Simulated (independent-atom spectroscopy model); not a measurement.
X-ray reflectivity of Be / WS₂ / NiO / Si

Calculated: specular X-ray reflectivity by Parratt recursion with Névot-Croce roughness and Henke factors; no beam divergence or background; θ is the grazing angle of incidence, not 2θ. Photon energy 8047.8 eV; layers from the top.

```tsv
layer	density (g/cm³)	thickness (nm)	roughness of its top (nm)
Be	1.81	3.23	0.35
WS₂	6.42	17.9	0.72
NiO	6.4	13.6	0.46
Si	2.33	substrate	0.28
```

| θ (°) | log₁₀ R |
| --- | --- |
| 0.08 | -0.01 |
| 0.11 | -0.01 |
| 0.14 | -0.02 |
| 0.17 | -0.02 |
| 0.2 | -0.03 |
| 0.23 | -0.04 |
| 0.26 | -0.06 |
| 0.29 | -0.09 |
| 0.32 | -0.17 |
| 0.35 | -0.73 |
| 0.38 | -0.76 |
| 0.41 | -1.05 |
| 0.44 | -2.50 |
| 0.47 | -1.49 |
| 0.5 | -1.82 |
| 0.53 | -3.83 |
| 0.56 | -2.08 |
| 0.59 | -1.99 |
| 0.62 | -2.46 |
| 0.65 | -3.52 |
| 0.68 | -2.74 |
| 0.71 | -2.59 |
| 0.74 | -2.89 |
| 0.77 | -3.84 |
| 0.8 | -3.41 |
| 0.83 | -2.92 |
| 0.86 | -2.91 |
| 0.89 | -3.33 |
| 0.92 | -4.13 |
| 0.95 | -3.30 |
| 0.98 | -3.06 |
| 1.01 | -3.30 |
| 1.04 | -4.52 |
| 1.07 | -3.80 |
| 1.1 | -3.29 |
| 1.13 | -3.36 |
| 1.16 | -4.13 |
| 1.19 | -4.29 |
| 1.22 | -3.47 |
| 1.25 | -3.39 |
| 1.28 | -3.81 |
| 1.31 | -6.52 |
| 1.34 | -3.96 |
| 1.37 | -3.68 |
| 1.4 | -3.94 |
| 1.43 | -5.50 |
| 1.46 | -4.27 |
| 1.49 | -3.83 |
| 1.52 | -3.93 |
| 1.55 | -4.61 |
| 1.58 | -5.03 |
| 1.61 | -4.22 |
| 1.64 | -4.17 |
| 1.67 | -4.66 |
| 1.7 | -5.62 |
| 1.73 | -4.57 |
| 1.76 | -4.39 |
| 1.79 | -4.67 |
| 1.82 | -5.18 |
| 1.85 | -4.78 |

The reflectivity stays below one half from 0.35° on. Away from its ends the grid shows 12 minima deeper than 0.02 in log₁₀ R, and log₁₀ R is -4.8 at 1.85°.
